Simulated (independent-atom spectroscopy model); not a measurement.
**V₆Cu₂O₁₅: electron backscattering and penetration**

Material: V₆Cu₂O₁₅, density 4.017 g/cm³ (from a DFT-relaxed cell). Monte Carlo simulation with 6000 electron tracks, free-atom Dirac elastic cross sections and the Joy-Luo stopping power; no straggling, secondaries or channelling.

Beam tilt 0° from the normal.

| beam (keV) | backscatter coefficient | mean exit energy / beam energy | depth holding 99 % of tracks (nm) | median deposition depth (nm) | radius holding 90 % of exits (nm) |
| --- | --- | --- | --- | --- | --- |
| 7 | 0.20 | 0.64 | 380 | 130 | 210 |
| 15 | 0.20 | 0.64 | 1300 | 480 | 810 |
| 20 | 0.20 | 0.63 | 2200 | 780 | 1300 |

Run: 1.4 s of CPU time on 1 thread of Intel(R) Xeon(R) Processor @ 2.60GHz (shared host), peak memory 0.87 GiB.
